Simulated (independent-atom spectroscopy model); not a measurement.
# Data sheet for ZrSiIr from an independent-atom model

Density 10.741 g/cm³ (from a DFT-relaxed cell); formula mass 312 g/mol; mass fractions Zr 29.3 %, Si 9.0 %, Ir 61.7 %.

**Neutron scattering length density.** Calculated from tabulated bound coherent scattering lengths (real part) and cross sections, with absorption scaled as 1/v; nuclear scattering only. The compound holds a resonant absorber, so the scattering length and the 1/v rule are uncertain.

Wavelength 2.5 Å.

| Property | Result |
| --- | --- |
| Scattering length density | 4.55 × 10⁻⁶ Å⁻² |
| Absorption coefficient | 12.3 cm⁻¹ |
| Incoherent coefficient | 0.000498 cm⁻¹ |
| N × coherent cross section (no crystal structure) | 0.471 cm⁻¹ |
| 1/e length, absorption and incoherent | 0.814 mm |
| X-ray scattering length density at Cu Kα (rₑNΣf₁, Henke) | 74.1 × 10⁻⁶ Å⁻² |

**Ion backscattering.** Calculated for a thin film: kinematic factor at the mean atomic weight, Rutherford cross section in the laboratory frame with L'Ecuyer screening, area = atoms × cross section. Energy loss, isotope splitting and nuclear resonances are left out, resolution is ideal, and atoms about as light as the ion give no peak.

Conditions: 2.3 MeV ⁴He ions, scattering angle 150°.

| energy (keV) | assignment | relative intensity | kinematic factor | cross section (b/sr) |
| --- | --- | --- | --- | --- |
| 1346 | Si | 3.2 | 0.5852 | 0.213 |
| 1952 | Zr | 27.1 | 0.8489 | 1.78 |
| 2128 | Ir | 100.0 | 0.9252 | 6.57 |
